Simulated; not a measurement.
Here is the system:

LiIn:
```
LiIn
1.0
    0.00000     3.45143     3.45143
    3.45143     0.00000     3.45143
    3.45143     3.45143     0.00000
In Li
2 2
Cartesian
  3.45143   3.45143   3.45143
  5.17715   5.17715   5.17715
  0.00000   0.00000   0.00000
  1.72572   1.72572   1.72572
```

This is the PBE-relaxed structure.

**Question.** All from DFT-PBE with PAW potentials, unless another level is named. Predict the density of states at the Fermi level.

**Answer.** 0.18 states/eV per atom (mean over ±0.08 eV).

**Question.** Predict the formation energy from the elements (no fitted shifts).

**Answer.** -0.27 eV/atom.

Space group Fd-3m. The workflow started from an entry of the Crystallography Open Database (COD). Whether it is the stable phase at ambient conditions was not checked. The PBE relaxation kept the symmetry of its start; its stability against distortions is not shown here. The references are the lowest solids computed at this level, not always the standard phases. Spin–orbit coupling is left out wherever it is not named.

Potentials: the later of the program's two PAW sets.
